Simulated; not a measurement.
Co:
```
CELL_PARAMETERS angstrom
      2.35142     0.00000     0.00000
     -1.17571     2.03639     0.00000
      0.00000     0.00000    26.00000
ATOMIC_POSITIONS crystal
  Co 0.00000 0.00000 0.50000
```
The run is spin-polarised; directions of the spins, atom by atom: ↑.
The layer is periodic in x and y and isolated along z.

Relaxed with PBE.

**Question.** All from PBE in a plane-wave PAW code, unless another level is named. Give the electronic character.

**Answer.** metallic.

**Question.** What about the work function?

**Answer.** 5.17 eV.

Space group P6/mmm (flat triangular-type). The layer was typed in or built on a layer type; whether it exists free-standing was not checked. It is flat by the symmetry kept. The cell was relaxed with PBE under the symmetry of its start; its stability against distortions is not shown here. Magnetic state: ferromagnetic, chosen from 2 collinear starts compared on coarse meshes (ties went to the first, and starts can fall back to one state), not a proven ground state.

Potentials: the later of the program's two PAW sets.
